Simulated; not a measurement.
**Property card for TiC**

TiC:
```yaml
crystal:
  lattice:
    - [3.60519, 0.00000, 0.00000]
    - [-1.80260, 3.12219, 0.00000]
    - [0.00000, 0.00000, 4.28581]
  atoms:
    - { symbol: Ti, position: [0.33333, 0.66667, 0.25000] }
    - { symbol: Ti, position: [0.66667, 0.33333, 0.75000] }
    - { symbol: C, position: [0.33333, 0.66667, 0.75000] }
    - { symbol: C, position: [0.66667, 0.33333, 0.25000] }
```

Space group P6_3/mmc (No. 194); conventional cell a = 3.605 Å, b = 3.605 Å, c = 4.286 Å, α = 90.00°, β = 90.00°, γ = 120.00°.

Method: plane-wave PAW r²SCAN. The cell and atoms are relaxed at this level. Other levels are named where they apply.

Cell and energy:

| Item | Result |
|---|---|
| Volume per atom | 12.06 Å³ |
| Density | 4.12 g/cm³ |
| Formation energy from the elements (no fitted shifts) | -0.74 eV/atom |

Electronic structure:

| Item | Result |
|---|---|
| Electronic character | metallic (no gap) |
| Density of states at the Fermi level | 0.10 states/eV per atom (mean over ±0.08 eV) |

Mechanics:

| Quantity | Result |
|---|---|
| Bulk modulus (Birch–Murnaghan fit) | 203 GPa |
| Pressure derivative B′ | 3.9 |
| Elastic constants (relaxed ions, GPa) | C11 = 271, C12 = 208, C13 = 96.6, C33 = 523, C44 = 155 |
| Mechanical stability | stable (all eigenvalues of C positive) |
| Hill bulk and shear moduli | 206 and 86.8 GPa |
| Young's modulus | 228 GPa |
| Poisson's ratio | 0.32 |
| Debye temperature from the elastic constants | 667 K |

Charges:

| Property | Result |
|---|---|
| Bader charges | Ti +1.80, C -1.80 e |

The start of the workflow was typed in or built on a structure type; neither database checked (COD, Materials Project) lists it. It is not the phase usual at ambient conditions (space group No. 225). The cell was relaxed with r²SCAN under the symmetry of its start; its stability against distortions is not shown here. No spin polarisation was allowed. The volume moved by -16 % from the start of the relaxation. As this level gives no gap, shear constants depend on the k-mesh and smearing (Fermi–Dirac, 0.1 eV here). The references are the lowest solids computed at this level, not always the standard phases.

Potentials: the earlier of the program's two PAW sets. The files were generated under PBE; for other functionals the program regenerates the frozen cores, and for LDA and PBEsol the local potential too.
